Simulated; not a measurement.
In plane-wave PAW HSE06, SrZrO$_{3}$ in the cubic perovskite structure (Pm-3m) relaxes to a = 4.137 Å. Sr has 12 nearest neighbours from 2.93 Å (cuboctahedral); Zr has 6 nearest neighbours from 2.07 Å (octahedral).

It is gapped at this level: 4.89 eV (indirect). The valence maximum lies at R and the conduction minimum at Γ. Gap from HSE06 with spin–orbit coupling: 4.85 eV (at the special points and the edges found without it).

An equation-of-state fit gives a bulk modulus of 168 GPa. Bader charges are Sr +1.66, Zr +2.70, O -1.45 e.

The workflow started from a Materials Project entry (that database holds measured and hypothetical structures alike); the Crystallography Open Database files this formula in space group No. 221, but the cells were not matched. Its standing as an ambient phase is unchecked. The cell was relaxed with HSE06 under the symmetry of its start; whether a distortion lowers the energy is not shown. No spin polarisation was allowed. The hybrid was solved on a coarse mesh, the path and, where they were found, the r²SCAN edge points; its band edges are the extreme levels among these. Scalar-relativistic: spin–orbit coupling is off unless named, which matters more the heavier the elements.

Potentials: the later of the program's two PAW sets.
